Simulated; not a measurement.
# Formation energy of RaBr2 (fluorite structure)

The computed numbers are results of PBE, scalar-relativistic (no spin polarisation) in a plane-wave PAW code at 600 eV, Γ-centred 6×6×6 mesh, 0.05 eV Gaussian smearing. The datasets are the program's generated set soft_2.

The cell came from substitution into a structure type; whether the compound takes it is for experiment to say.

The structure is cubic, space group Fm-3m (No. 225). Conventional cell: a = 7.946 Å, b = 7.946 Å, c = 7.946 Å, α = 90.00°, β = 90.00°, γ = 90.00°. Around Ra (site symmetry m-3m) lie 8 Br at 3.44 Å. Br (site symmetry -43m) is surrounded by 4 Ra at 3.44 Å. (Shells end 15 % past the nearest neighbour.)

The elements were computed in their standard states with the same datasets, cutoff and functional (metals past bismuth relaxed, though not below 94.5 % of their measured volumes, the rest of the way estimated from pressure and bulk modulus). Absolute energies hang on the potentials; compare differences alone.

Energy of the relaxed cell (3 atoms, smearing extrapolated to zero): -20931.197 eV. Elements, in eV/atom: Ra -15358.192, Br -2783.182.

Q: What is the formation energy?

A: [-20931.197 − (1 × -15358.192 + 2 × -2783.182)] / 3 = -2.21 eV/atom, or -214 kJ per mole of atoms.

The value is for 0 K, without zero-point energy. Uncorrected semilocal values for oxides, chalcogenides and halides often miss by tenths of an eV an atom. A negative value shows stability against the elements alone, not against other compounds or structures.

Bader charges against formal ones: Ra +1.59 (+2), Br −0.79 (−1). The cations give up 79 % of the formal charge; Bader charges stay under formal ones because the anions' density reaches into the cations' basins.

Formal charges Ra²⁺, Br⁻ balance and leave closed shells on every ion, so a band insulator is expected, and the gap is 4.24 eV.

Kohn–Sham gaps of semilocal functionals lie under measured ones, often by a third or more. No spin–orbit coupling, a notable omission for heavy elements.

Timing: 8 of the runs behind this (PBE single point; inputs of 3 atoms) took 2.5 to 18 s of wall time each (median 2.9 s), on 2 threads (processor not recorded). Launch command: `dft run input.yaml --threads 2 --pin off --max-ram 3072MiB --backend cpu --events-out ev --progress --plain --runs-dir out`. The program was a development build.
